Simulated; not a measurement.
NbRu:
```yaml
crystal:
  lattice:
    - [3.05795, 0.00000, 0.00000]
    - [0.00000, 3.05795, 0.00000]
    - [0.00000, 0.00000, 3.41789]
  atoms:
    - { symbol: Ru, position: [0.50000, 0.50000, 0.50000] }
    - { symbol: Nb, position: [0.00000, 0.00000, 0.00000] }
```

Relaxed with PBE. Special points in fractions of this cell's reciprocal vectors: Γ (0.000, 0.000, 0.000); X (0.000, 0.500, 0.000); M (0.500, 0.500, 0.000); Z (0.000, 0.000, 0.500); R (0.000, 0.500, 0.500); A (0.500, 0.500, 0.500).

Q: List the band energies nearest the Fermi level at these points for PBE in a plane-wave PAW code.

A: In eV from the Fermi level; about four levels below and three above (degenerate sets whole), none deeper than 8.9 eV; points with the same levels are listed once.

```tsv
k	below	above
Γ	-5.32 -2.23 -2.23 -1.35	0.28 1.59 3.55
X	-1.98 -1.78 -1.06 -0.82	0.24 1.84 1.91
M	-5.56 -5.36 -4.35 -4.35	0.42 1.15 1.90 1.90
Z	-2.44 -1.59 -1.59 -0.68	0.20 0.54 0.54
R	-5.24 -3.25 -3.22 -0.77	0.64 0.78 1.02
A	-3.05 -3.05 -2.45 -2.45 -0.24	0.46 3.03 4.10
```

Space group P4/mmm (L1₀ or tetragonal B2). The workflow started from an entry of the Crystallography Open Database (COD), which files this formula under 2 space groups. Whether it is the stable phase at ambient conditions was not checked. The PBE relaxation kept the symmetry of its start; whether a distortion lowers the energy is not shown. No spin polarisation was allowed. Spin–orbit coupling is left out wherever it is not named.

Potentials: the later of the program's two PAW sets.
